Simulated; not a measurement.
MoRu:
```xyz
2
Lattice="0.0000 2.5216 2.5216 2.5216 0.0000 2.5216 2.5216 2.5216 0.0000" Properties=species:S:1:pos:R:3 pbc="T T T"
Ru     0.0000     0.0000     0.0000
Mo     2.5216     2.5216     2.5216
```

Relaxed with PBEsol. Special points in fractions of this cell's reciprocal vectors: Γ (0.000, 0.000, 0.000); X (0.500, 0.000, 0.500); U (0.625, 0.250, 0.625); K (0.375, 0.375, 0.750); L (0.500, 0.500, 0.500); W (0.500, 0.250, 0.750).

Task: List the band energies nearest the Fermi level at these points for the unnamed program at the PBEsol with spin–orbit coupling level (PAW).

Result: In eV from the Fermi level; about four levels below and three above (degenerate sets whole), none deeper than 8.9 eV; points with the same levels are listed once.

```json
[
 {"k": "Γ", "below": "-4.81 -4.81 -4.81 -4.81 -4.69 -4.69", "above": "2.54 2.54 2.54 2.54"},
 {"k": "X", "below": "-0.93 -0.93 -0.38 -0.38", "above": "0.64 0.64 0.75 0.75"},
 {"k": "U", "below": "-3.07 -3.07 -1.57 -1.57", "above": "0.24 0.24 0.73 0.73"},
 {"k": "L", "below": "-1.39 -1.39 -1.24 -1.24", "above": "0.09 0.09 0.20 0.20"},
 {"k": "W", "below": "-0.96 -0.96 -0.77 -0.77", "above": "0.62 0.62 1.27 1.27"}
]
```

Space group Fm-3m (rock salt). The start of the workflow was typed in or built on a structure type; neither database checked (COD, Materials Project) lists it. Whether it is the stable phase at ambient conditions was not checked. Symmetry was held in the PBEsol relaxation. At this level the phase is mechanically unstable. The run is not spin-polarised. Its formation energy is positive at this level, so the cell may be metastable or incomplete.

Potentials: the earlier of the program's two PAW sets. The files were generated under PBE; for other functionals the program regenerates the frozen cores, and for LDA and PBEsol the local potential too.
